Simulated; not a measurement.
TiSnS:
```
CELL_PARAMETERS angstrom
      3.83832     0.00000     0.00000
      0.00000     3.83832     0.00000
      0.00000     0.00000     7.80725
ATOMIC_POSITIONS crystal
  Ti 0.00000 0.50000 0.70328
  Ti 0.50000 0.00000 0.29672
  Sn 0.00000 0.00000 0.00000
  Sn 0.50000 0.50000 0.00000
  S  0.50000 0.00000 0.61736
  S  0.00000 0.50000 0.38264
```
The run is spin-polarised; directions of the spins, atom by atom: ↑ ↑ 0 0 0 0.

Relaxed with r²SCAN.

Question: Which orbitals make up the states near the Fermi level in DFT-r²SCAN with PAW potentials?

Answer: Within 0.5 eV of the Fermi level: Ti 3d 84 %, Sn 5p 7 %. Projections are on Löwdin-orthogonalised atomic valence shells; empty p or d shells of many metals are not among them.

Question: Tabulate the density of states.

Answer: States/eV per cell of 6 atoms, in 0.25 eV bins, energy from the Fermi level.

| E (eV) | total | Ti 3d | S 3p | Sn 5p |
|---|---|---|---|---|
| -7.85 | 0.63 | 0.03 | 0.03 | 0.23 |
| -7.60 | 0.72 | 0.04 | 0.04 | 0.23 |
| -7.35 | 0.75 | 0.04 | 0.04 | 0.21 |
| -7.10 | 0.56 | 0.04 | 0.04 | 0.19 |
| -6.85 | 0.45 | 0.03 | 0.03 | 0.17 |
| -6.60 | 0.40 | 0.03 | 0.03 | 0.15 |
| -6.35 | 0.39 | 0.03 | 0.05 | 0.16 |
| -6.10 | 1.29 | 0.10 | 0.49 | 0.42 |
| -5.85 | 3.50 | 0.28 | 1.84 | 0.90 |
| -5.60 | 5.36 | 0.50 | 3.40 | 0.83 |
| -5.35 | 3.16 | 0.31 | 1.84 | 0.52 |
| -5.10 | 1.95 | 0.20 | 1.07 | 0.38 |
| -4.85 | 2.79 | 0.29 | 1.61 | 0.54 |
| -4.60 | 3.22 | 0.40 | 1.89 | 0.58 |
| -4.35 | 2.98 | 0.37 | 1.71 | 0.59 |
| -4.10 | 3.66 | 0.48 | 2.22 | 0.64 |
| -3.85 | 5.42 | 0.81 | 3.55 | 0.74 |
| -3.60 | 5.65 | 0.98 | 3.42 | 0.91 |
| -3.35 | 4.62 | 1.03 | 2.67 | 0.69 |
| -3.10 | 4.78 | 1.15 | 2.77 | 0.66 |
| -2.85 | 3.92 | 0.78 | 2.17 | 0.74 |
| -2.60 | 2.07 | 0.41 | 0.99 | 0.50 |
| -2.35 | 1.72 | 0.39 | 0.71 | 0.45 |
| -2.10 | 2.16 | 0.62 | 0.71 | 0.64 |
| -1.85 | 3.01 | 1.05 | 0.78 | 0.97 |
| -1.60 | 3.77 | 1.42 | 0.84 | 1.25 |
| -1.35 | 4.50 | 1.85 | 0.91 | 1.48 |
| -1.10 | 4.08 | 1.88 | 0.76 | 1.23 |
| -0.85 | 2.74 | 1.58 | 0.31 | 0.71 |
| -0.60 | 1.93 | 1.19 | 0.18 | 0.44 |
| -0.35 | 1.76 | 1.30 | 0.10 | 0.26 |
| -0.10 | 2.08 | 1.75 | 0.07 | 0.17 |
| 0.15 | 2.60 | 2.21 | 0.14 | 0.15 |
| 0.40 | 3.84 | 3.41 | 0.16 | 0.14 |
| 0.65 | 7.49 | 6.60 | 0.27 | 0.28 |
| 0.90 | 10.31 | 8.68 | 0.35 | 0.48 |
| 1.15 | 10.83 | 8.84 | 0.44 | 0.57 |
| 1.40 | 8.30 | 6.26 | 0.53 | 0.60 |
| 1.65 | 7.02 | 4.98 | 0.76 | 0.55 |
| 1.90 | 4.27 | 2.81 | 0.71 | 0.37 |
| 2.15 | 4.89 | 3.09 | 1.03 | 0.39 |
| 2.40 | 5.04 | 2.89 | 1.17 | 0.58 |
| 2.65 | 4.06 | 2.02 | 0.86 | 0.77 |
| 2.90 | 2.84 | 1.14 | 0.39 | 0.81 |
| 3.15 | 2.50 | 0.79 | 0.24 | 0.83 |
| 3.40 | 2.20 | 0.58 | 0.16 | 0.83 |
| 3.65 | 1.45 | 0.34 | 0.10 | 0.59 |
| 3.90 | 1.71 | 0.31 | 0.10 | 0.64 |
| 4.15 | 2.81 | 0.35 | 0.18 | 0.84 |
| 4.40 | 2.70 | 0.22 | 0.17 | 0.66 |
| 4.65 | 2.99 | 0.22 | 0.18 | 0.74 |

Space group P4/nmm. The start of the workflow was typed in or built on a structure type; neither database checked (COD, Materials Project) lists it. Its standing as an ambient phase is unchecked. The cell was relaxed with r²SCAN under the symmetry of its start; whether a distortion lowers the energy is not shown. Magnetic state: ferromagnetic, the only order run, not a proven ground state. Other orbital occupations within this spin state were not tried. No Hubbard U is applied. The compound may be a true metal, but semilocal functionals without U, or a wrong spin order, can also close a gap. Scalar-relativistic: spin–orbit coupling is off unless named, which matters more the heavier the elements.

Potentials: the earlier of the program's two PAW sets. The files were generated under PBE; for other functionals the program regenerates the frozen cores, and for LDA and PBEsol the local potential too.
